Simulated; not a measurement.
## Calculated with an electronic-structure code: LaAs, relaxation

input.yaml:

```yaml
crystal:
  lattice:
    - [0.0, 3.01566, 3.01566]
    - [3.01566, 0.0, 3.01566]
    - [3.01566, 3.01566, 0.0]
  atoms:
    - { symbol: As, position: [0.5, 0.5, 0.5] }
    - { symbol: La, position: [0.0, 0.0, 0.0] }
  symmetry: { tolerance: 0.0003 }
kpoints:
  mp_grid: { grid: [10, 10, 10], shift: [0, 0, 0] }
magnetization:
  spin_polarized: false
scf:
  occupations: { method: fermi_dirac }
  lower_state_search: "off"
hamiltonian:
  pseudopotentials: { kind: paw }
  xc: pbesol
basis:
  ecutwfc: 420
  fft_grid_basis: typed
relax:
  max_steps: 80
  cell: { p_target: 0.0 }
  f_tol: 0.03
output:
  forces: true
  stress: true
  eigenvalues: true
  bader: true
  populations: true
  elf: true
  write_potential: true
  volumetric_format: npy
  dos:
    e_range: [-12, 8]
    de: 0.05
    projected: { site_lists: { As: [As], La: [La] } }
  write_density: true
checkpoint:
  read: saved_state
```

Run with:

```bash
dft run input.yaml --threads 2 --pin off --max-ram 3584MiB --backend cpu --events-out ev --progress --plain --runs-dir out
```

Origin of the cell: a known structure type with other elements, at an estimated volume, so it need not be a known compound.

The smearing width isn't typed, so it takes its default of 0.1 eV.

The saved state is a converged single point of the same cell.

Steps («new basis» is an SCF on plane waves selected anew at the same cell):

```json
{"step": "1", "ΔF (meV/atom)": "0.0", "max force component (eV/Å)": "0.000", "P (GPa)": "2.97", "volume (Å³)": "54.85", "SCF iterations": "5", "step was": "accepted"}
{"step": "2", "ΔF (meV/atom)": "1.9", "max force component (eV/Å)": "0.000", "P (GPa)": "-2.82", "volume (Å³)": "59.53", "SCF iterations": "7", "step was": "rejected"}
{"step": "3", "ΔF (meV/atom)": "-9.6", "max force component (eV/Å)": "0.000", "P (GPa)": "-0.18", "volume (Å³)": "57.16", "SCF iterations": "9", "step was": "accepted"}
{"step": "4", "ΔF (meV/atom)": "-9.6", "max force component (eV/Å)": "0.000", "P (GPa)": "-0.01", "volume (Å³)": "57.02", "SCF iterations": "4", "step was": "accepted"}
{"step": "5", "ΔF (meV/atom)": "-9.7", "max force component (eV/Å)": "0.000", "P (GPa)": "-0.01", "volume (Å³)": "57.02", "SCF iterations": "6", "step was": "new basis"}
```

Step 1, with forces in eV/Å:

```xyz
2
Lattice="0.000 3.016 3.016 3.016 0.000 3.016 3.016 3.016 0.000" Properties=species:S:1:pos:R:3:forces:R:3 pbc="T T T" step=1
As    3.016    3.016    3.016    0.000    0.000    0.000
La    0.000    0.000    0.000    0.000    0.000    0.000
```

Step 3, with forces in eV/Å:

```xyz
2
Lattice="0.000 3.057 3.057 3.057 0.000 3.057 3.057 3.057 0.000" Properties=species:S:1:pos:R:3:forces:R:3 pbc="T T T" step=3
As    3.057    3.057    3.057    0.000    0.000    0.000
La    0.000    0.000    0.000    0.000    0.000    0.000
```

Step 5, with forces in eV/Å:

```xyz
2
Lattice="0.000 3.055 3.055 3.055 0.000 3.055 3.055 3.055 0.000" Properties=species:S:1:pos:R:3:forces:R:3 pbc="T T T" step=5
As    3.055    3.055    3.055    0.000    0.000    0.000
La    0.000    0.000    0.000    0.000    0.000    0.000
```

```
Free energy lowered by                                                                 : 9.7 meV/atom
Volume change                                                                          : 3.95 %
Final pressure                                                                         : -0.01 GPa
Relaxation steps listed                                                                : 5
Formation energy (elements under the same functional, gases as molecules, uncorrected) : -1.537 eV/atom
```

Caveats: no spin-orbit coupling, though heavy elements are present; the relaxation held the start's symmetry, so the end may be a saddle point.

It ran for 14 s on 2 threads of Arm Neoverse V1, on a shared host, peak memory 0.39 GiB, from a saved density.
